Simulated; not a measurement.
## Ga2SbP3 and its competing phases

Level of theory: DFT PBE, scalar-relativistic, plane waves, PAW. Settings: cutoff 420 eV, Γ-centred meshes spaced at most about 0.3 Å⁻¹, and about 0.25 Å⁻¹ or finer for metals (2π included), Gaussian smearing. No spin polarisation.

Formation energies are uncorrected and refer to the elements' standard structures at the same level. The references include black phosphorus.

All energies are static (0 K, no zero-point motion). These runs have no spin–orbit coupling, which can matter for Sb. The reference form of P is held partly by dispersion forces, which this level lacks.

The competitors are the elements and 5 reference phases of this chemical system (from databases or known types: Ga3Sb, GaP, GaSb, GaSb3, SbP), relaxed at the same level; other known phases may be missing.

The candidate was reached from: Ce2CoSi3 type (P-6m2).

```yaml
crystal:
  lattice:
    - [4.45942, 0.00000, 0.00000]
    - [-2.22971, 3.86197, 0.00000]
    - [0.00000, 0.00000, 7.09942]
  atoms:
    - { symbol: Ga, position: [0.66667, 0.33333, 0.28523] }
    - { symbol: Ga, position: [0.66667, 0.33333, 0.71477] }
    - { symbol: Sb, position: [0.00000, 0.00000, 0.00000] }
    - { symbol: P, position: [0.00000, 0.00000, 0.50000] }
    - { symbol: P, position: [0.33333, 0.66667, 0.00000] }
    - { symbol: P, position: [0.33333, 0.66667, 0.50000] }
```

The lowest competing mixture at this composition:

```
phase      space group             source  share of atoms  ΔE_f (eV/atom)
   Sb                -            element          0.1667         -0.0015
    P                -            element          0.1667         -0.0005
  GaP  F-43m (No. 216)  Materials Project          0.6667          -0.432
```

The lowest database cells of Sb (-0.0015) and P (-0.0005) lie slightly below the reference, hence the non-zero entries.

**Question.** What are the hull's energy here, the candidate's formation energy and its margin?

**Answer.** The hull lies at -0.288 eV/atom, the weighted sum of the last column. The candidate has 0.433 eV/atom, which is 0.72 eV/atom above it. The candidate matches no cell in the subsets of the Crystallography Open Database and the Materials Project at hand. A phase this far over the hull is unlikely to be made.
